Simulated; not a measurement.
MgSiN$_{2}$:
```cif
data_Mg4N8Si4
_chemical_formula_sum 'N8 Si4 Mg4'
_space_group_name_H-M_alt 'Pna21'
_space_group_IT_number 33
_space_group_name_Hall 'P 2c -2n'
_cell_length_a 5.23569
_cell_length_b 6.40927
_cell_length_c 4.95077
_cell_angle_alpha 90.000
_cell_angle_beta 90.000
_cell_angle_gamma 90.000
loop_
_atom_site_label
_atom_site_type_symbol
_atom_site_symmetry_multiplicity
_atom_site_Wyckoff_symbol
_atom_site_fract_x
_atom_site_fract_y
_atom_site_fract_z
_atom_site_occupancy
N1 N 4 a 0.04932 0.09608 0.34755 1
N2 N 4 a 0.10831 0.65498 0.40918 1
Si1 Si 4 a 0.07074 0.12548 0.99939 1
Mg1 Mg 4 a 0.41613 0.12282 0.48789 1
```

Relaxed with LDA.

**Question.** Give the optical modes at the zone centre with their infrared activity from DFPT, plane-wave PAW LDA.

**Answer.** Transverse frequencies, without the LO–TO term; a row sums one degenerate level.

```tsv
ω (cm⁻¹)	degeneracy	IR ((D/Å)²/amu)	activity
217	1	0.00	IR-inactive
220	1	0.00	IR-inactive
221	1	0.03	IR
250	1	0.00	IR-inactive
288	1	0.08	IR
289	1	0.00	IR-inactive
300	1	0.01	IR-inactive
317	1	0.00	IR-inactive
320	1	0.14	IR
336	1	12.58	IR
350	1	3.75	IR
358	1	5.25	IR
358	1	0.00	IR-inactive
400	1	6.01	IR
402	1	0.00	IR-inactive
411	1	0.22	IR
441	1	1.53	IR
452	1	0.00	IR-inactive
472	1	0.17	IR
500	1	0.04	IR
514	1	14.32	IR
519	1	12.57	IR
525	1	9.32	IR
529	1	15.93	IR
535	1	0.45	IR
562	1	0.00	IR-inactive
576	1	0.00	IR-inactive
593	1	42.91	IR
624	1	2.60	IR
625	1	0.02	IR
648	1	0.00	IR-inactive
682	1	13.68	IR
714	1	45.82	IR
715	1	12.31	IR
749	1	45.17	IR
760	1	0.00	IR-inactive
786	1	0.29	IR
844	1	0.17	IR
855	1	56.20	IR
865	1	37.99	IR
899	1	0.00	IR-inactive
908	1	48.52	IR
912	1	11.86	IR
925	1	0.00	IR-inactive
963	1	8.65	IR
```

**Question.** How high does the top mode go among those that the LO–TO term moves?

**Answer.** 1030 cm⁻¹ for q along x, 1019 cm⁻¹ for q along y, 1031 cm⁻¹ for q along z.

Space group Pna2_1. The LDA relaxation kept the symmetry of its start.

Potentials: the later of the program's two PAW sets.
